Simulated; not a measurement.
hypothetical MoTe₂ (fluorite type, space group Fm-3m)

```
CELL_PARAMETERS angstrom
      0.00000     6.56076     6.56076
      3.28038     3.28038     6.56076
      3.28038     3.28038     0.00000
ATOMIC_POSITIONS crystal
  Mo 0.00000 0.00000 0.00000
  Mo 0.50000 0.00000 0.00000
  Te 0.00000 0.25000 0.25000
  Te 0.50000 0.25000 0.25000
  Te 0.00000 0.75000 0.75000
  Te 0.50000 0.75000 0.75000
```

The atoms are displaced by Q × the pattern below (from a DFPT mode at X = (0.5, 0.5, 0.0), largest move 1; Q in Å), at fixed cell. (q is in reciprocal vectors of the primitive cell; the cell shown is doubled to hold the pattern.)

```tsv
atom	x	y	z
Mo1	0.000	0.000	-1.000
Mo2	0.000	0.000	1.000
```

Atoms not listed stay in place.

Level of theory: PBEsol (plane waves to 420 eV, PAW, scalar-relativistic). k mesh 12×12×12 (Γ-centred), Fermi-Dirac smearing 0.05 eV. E stands for the smeared free energy. With partly filled bands, energies and forces of such displacements shift with the k mesh and the smearing. MoTe2 is run without spin polarisation. MoTe2 was placed on the fluorite prototype; in this space group it isn't among the measured cells at hand, so it is a hypothetical phase, unless it forms under other conditions. MoTe2 was relaxed with its symmetry unable to fall. Spin-orbit coupling is left out, though Te is heavy. The zero of ΔE is the undisplaced structure. The last digit holds for this mesh only.

| Q (Å) | ΔE (meV/cell) |
|---|---|
| -0.1000 | 56.52 |
| -0.0833 | 38.89 |
| -0.0667 | 24.71 |
| -0.0500 | withheld |
| -0.0333 | 6.12 |
| -0.0167 | 1.53 |
| 0.0000 | 0.00 |
| 0.0167 | 1.53 |
| 0.0333 | 6.12 |
| 0.0500 | withheld |
| 0.0667 | 24.71 |
| 0.0833 | 38.89 |
| 0.1000 | 56.52 |

**Question.** Fit an even polynomial form (powers 2, 4, 6) to the given rows and predict ΔE at Q = 0.0500.

**Answer.** Least squares on the 11 given rows: ΔE = (5476)·Q² + (19540)·Q⁴ + (-192300)·Q⁶, in meV/cell with Q in Å. At 0.0500 the fit gives 13.81 meV/cell; the calculation gives 13.82 meV/cell, so the interpolation is off by -0.01 (-0.1 %). The quadratic term alone would give 13.69 meV/cell.

(For displaced atoms, the force is minus the slope of the energy, and its curvature is a force constant, which sets phonon frequencies.)
